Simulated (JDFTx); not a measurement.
VPt2(011) slab cut from bulk VPt2 (space group Immm, indices of the conventional cell, lattice of the Materials Project entry mp-12108, not re-optimised): 8 atoms in 8 planes, a 1x1 cell of 12.51 Å² (|a| = 2.722, |b| = 4.794 Å), 8.0 Å between the outermost planes, Pt outermost, slab composition V2Pt6, cell height 24.0 Å, 8×8×1 k mesh, Fermi smearing 0.01 Ha, no spin polarisation. Whether this polymorph is the ambient one wasn't checked. Neither spin polarisation nor a larger cell was tried.

All numbers are PBE, GBRV ultrasoft potentials, plane waves to 20/100 Ha results from a modified build of JDFTx, not measurements. Vacuum. The outer atoms relax from bulk positions, keeping the cell's symmetry; the lattice is not PBE's own optimum in this code, and that strain can shift the moves by a few hundredths of an ångström. Input:

```
lattice \
  5.1442502510 -2.5721251255 0.0000000000 \
  0.0000000000 8.6864607079 0.0000000000 \
  0.0000000000 0.0000000000 45.3534269910
coords-type Lattice
ion Pt 0.2227490520 0.4454981040 -0.1675064060 1
ion Pt 0.9564490230 0.9128980460 -0.1211310290 0
ion Pt 0.3940317150 0.7880634300 -0.0231876880 0
ion Pt 0.1277316860 0.2554633720 0.0231876880 0
ion Pt 0.5653143780 0.1306287570 0.1211310290 0
ion Pt 0.2990143490 0.5980286980 0.1675064060 1
ion V 0.6752403690 0.3504807380 -0.0721593590 0
ion V 0.8465230320 0.6930460640 0.0721593590 0
ion-species pseudo/pt_pbe_v1.4.upf
ion-species pseudo/v_pbe_v1.4.upf
elec-cutoff 20 100
elec-ex-corr gga-PBE
coulomb-interaction Slab 001
coulomb-truncation-embed 0 0 0
kpoint-folding 8 8 1
elec-smearing Fermi 0.01
lcao-params 10
elec-n-bands 77
electronic-scf nIterations 100 energyDiffThreshold 1e-07
ionic-minimize nIterations 10 energyDiffThreshold 1e-5 knormThreshold 4e-4
dump-name vac.$VAR
dump End State Ecomponents EigStats BandEigs Forces ElecDensity IonicPositions Fillings Kpoints Dtot
```

Problem. How far do the free atoms of the upper face move along the normal, and how much energy is released?

Solution. Pt (atom 6) -0.11 Å (positive: outward). The free energy falls by 0.083 eV per cell, 53 mJ/m².
